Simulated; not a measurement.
The relaxed structure here is a generated cell of SiRh2: the first start was made by placing the elements on the sites of a structure type, and the end was not matched to a known phase here, so it may be hypothetical.

One stationary structure of SiRh2. Space group Fd-3m (No. 227), AFLOW prototype AB2_cF48_227_c_e (as in Ti2C). All values below come from r2SCAN (plane waves to 500 eV, PAW, scalar-relativistic).

```cif
data_Rh32Si16
_chemical_formula_sum 'Si16 Rh32'
_space_group_name_H-M_alt 'Fd-3m :1'
_space_group_IT_number 227
_space_group_name_Hall 'F 4d 2 3 -1d'
_cell_length_a 8.83432
_cell_length_b 8.83432
_cell_length_c 8.83432
_cell_angle_alpha 90.000
_cell_angle_beta 90.000
_cell_angle_gamma 90.000
loop_
_atom_site_label
_atom_site_type_symbol
_atom_site_symmetry_multiplicity
_atom_site_Wyckoff_symbol
_atom_site_fract_x
_atom_site_fract_y
_atom_site_fract_z
_atom_site_occupancy
Si1 Si 16 c 0.12500 0.12500 0.12500 1
Rh1 Rh 32 e 0.38770 0.38770 0.38770 1
```
(The calculation used a cell of 12 atoms; values per cell refer to that cell.)

For SiRh2, the volume per atom is 14.36 Å³, the band gap is no gap (metallic) and the density of states at the Fermi level is about 0.44 states/eV/atom (0.05 eV Fermi–Dirac broadening, 8×8×8 k-mesh). The shortest distances comes out as Rh–Si 2.33 Å; Rh–Rh 2.81 Å; Si–Si 3.12 Å and the k-mesh is 8×8×8.

Band energies at high-symmetry points (eV from the Fermi level; labels of this space group; no spin-orbit coupling), from −5 eV up to 4.9 eV:

```
point                                                                                                                                                                                                                                                                               energies
-----  -------------------------------------------------------------------------------------------------------------------------------------------------------------------------------------------------------------------------------------------------------------------------------------
Γ                             -4.71 -4.71 -3.77 -3.77 -3.77 -3.71 -3.71 -3.71 -3.16 -3.16 -3.16 -2.29 -2.12 -2.12 -2.07 -2.07 -2.07 -1.53 -1.28 -1.28 -1.28 -1.18 -1.18 -0.98 -0.98 -0.98 -0.88 -0.88 -0.88 -0.44 -0.44 -0.44 -0.14 -0.14 -0.14 0.50 0.50 0.69 0.69 0.69 3.57 3.62 3.62 3.62
X      -4.89 -4.89 -4.78 -4.78 -4.76 -4.76 -4.42 -4.42 -4.04 -4.04 -3.92 -3.92 -3.68 -3.68 -3.50 -3.50 -3.29 -3.29 -2.69 -2.69 -2.69 -2.69 -2.33 -2.33 -2.24 -2.24 -1.96 -1.96 -1.82 -1.82 -1.59 -1.59 -1.25 -1.25 -0.29 -0.29 -0.06 -0.06 0.11 0.11 2.15 2.15 2.30 2.30 3.76 3.76 3.89 3.89
U                    -4.70 -4.56 -4.47 -4.43 -4.31 -3.84 -3.83 -3.78 -3.53 -3.50 -3.43 -3.38 -3.28 -2.97 -2.85 -2.80 -2.66 -2.53 -2.41 -2.40 -2.23 -2.18 -2.09 -2.07 -1.63 -1.52 -1.41 -1.36 -1.04 -1.00 -0.68 -0.62 -0.46 -0.03 0.25 0.42 1.53 1.61 2.04 2.58 3.20 3.93 4.07 4.67 4.77 4.83
K                    -4.70 -4.56 -4.47 -4.43 -4.31 -3.84 -3.83 -3.78 -3.53 -3.50 -3.43 -3.38 -3.28 -2.97 -2.85 -2.80 -2.66 -2.53 -2.41 -2.40 -2.23 -2.18 -2.09 -2.07 -1.63 -1.52 -1.41 -1.36 -1.04 -1.00 -0.68 -0.62 -0.46 -0.03 0.25 0.42 1.53 1.61 2.04 2.58 3.20 3.93 4.07 4.67 4.77 4.83
L                                             -3.95 -3.72 -3.66 -3.58 -3.58 -3.41 -3.37 -3.37 -3.10 -2.94 -2.94 -2.79 -2.79 -2.69 -2.42 -2.42 -2.24 -2.24 -1.94 -1.94 -1.90 -1.63 -1.63 -0.82 -0.68 -0.68 -0.62 -0.62 -0.41 0.33 0.35 0.35 0.51 0.51 0.70 1.34 1.34 1.80 2.77 3.49 3.49 4.05
W                  -4.83 -4.83 -4.79 -4.79 -4.43 -4.43 -4.09 -4.09 -3.69 -3.69 -3.64 -3.64 -3.42 -3.42 -3.20 -3.20 -2.75 -2.75 -2.53 -2.53 -2.44 -2.44 -2.21 -2.21 -2.10 -2.10 -1.76 -1.76 -1.16 -1.16 -0.88 -0.88 -0.76 -0.76 -0.53 -0.53 0.55 0.55 1.14 1.14 2.89 2.89 3.65 3.65 4.12 4.12
```

The run was not spin-polarised, so magnetic states were not tried.

The run could not lose the symmetry of its start: the end is stationary, and may be a saddle point rather than a minimum.
